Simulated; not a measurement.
Fields on a plane of BeRh (CsCl type)

```
CELL_PARAMETERS angstrom
      2.73072     0.00000     0.00000
      0.00000     2.73072     0.00000
      0.00000     0.00000     2.73072
ATOMIC_POSITIONS crystal
  Be 0.00000 0.00000 0.00000
  Rh 0.50000 0.50000 0.50000
```

The slice is a {100} plane (indices of the conventional cell) through the point (0.000, 0.000, 0.000) (fractional), spanned by u = [100] and v = [010] in vectors of this cell: u (2.73 Å) and v (2.73 Å, at 90° to u). It covers one period; positions are fractions (u, v).

Atoms on it: Be at (0.00, 0.00).

Computed with LDA (plane waves to 420 eV, PAW, scalar-relativistic). k mesh 17×17×17. Near the nuclei the fields are pseudised (PAW); where an atom keeps semicore shells as valence, they peak there. BeRh is run without spin polarisation. BeRh was relaxed with its symmetry unable to fall. This structure of BeRh comes from the Materials Project and wasn't matched to a measured cell, so whether it has been observed is unchecked.

```
|xxxxxxxxx.*%@%*.xxxxxxxx|
|xxxxxxxxx:*%@%*:xxxxxxxx|
|xxxxxxxxx-*%@%*-xxxxxxxx|
|xxxxxxxx =#%@%#= xxxxxxx|
|xxxxxxxx.=*%%%*=.xxxxxxx|
|xxxxxxx -+*###*+- xxxxxx|
|xxxxxx :=+++*+++=: xxxxx|
|xxxx .-===========-. xxx|
|..:-==++==-----==++==-:.|
|****#**+=-::.::-=+**#***|
|%%%%%%#+=-:...:-=+#%%%%%|
|@@@@@%#*=-.. ..-=*#%@@@@|
|%%%%%%#+=-:...:-=+#%%%%%|
|****#**+=-::.::-=+**#***|
|..:-==++==-----==++==-:.|
|xxxx .-===========-. xxx|
|xxxxxx :=+++*+++=: xxxxx|
|xxxxxxx -+*###*+- xxxxxx|
|xxxxxxxx.=*%%%*=.xxxxxxx|
|xxxxxxxx =#%@%#= xxxxxxx|
|xxxxxxxxx-*%@%*-xxxxxxxx|
|xxxxxxxxx:*%@%*:xxxxxxxx|
|xxxxxxxxx.*%@%*.xxxxxxxx|
|xxxxxxxxx.*%@%*.xxxxxxxx|
```
Scale: ten equal steps from 10.36 (start of ' ') to 13.33 (end of '@'), in the order ' .:-=+*#%@'. Values: electrostatic potential energy of an electron, from the cell's mean, in eV. The map has 24 points along u (one character each, u = 0 at the left) and 24 along v (v = 0 in the bottom row). Points within 1 Å of a nucleus are blanked (x), as the pseudised field means little there. The zero, the cell's mean, hangs on the PAW cores.

```tsv
v \ u	0.00	0.12	0.25	0.38	0.50	0.62	0.75	0.88
0.88	x	x	0.37	0.39	0.35	0.39	0.37	x
0.75	0.27	0.37	0.43	0.36	0.32	0.36	0.43	0.37
0.62	0.40	0.39	0.36	0.31	0.30	0.31	0.36	0.39
0.50	0.37	0.35	0.32	0.30	0.30	0.30	0.32	0.35
0.38	0.40	0.39	0.36	0.31	0.30	0.31	0.36	0.39
0.25	0.27	0.37	0.43	0.36	0.32	0.36	0.43	0.37
0.12	x	x	0.37	0.39	0.35	0.39	0.37	x
0.00	x	x	0.27	0.40	0.37	0.40	0.27	x
```

Values: electron localisation function (ELF). Points within 0.5 Å of a nucleus are blanked (x), as the pseudised field means little there.
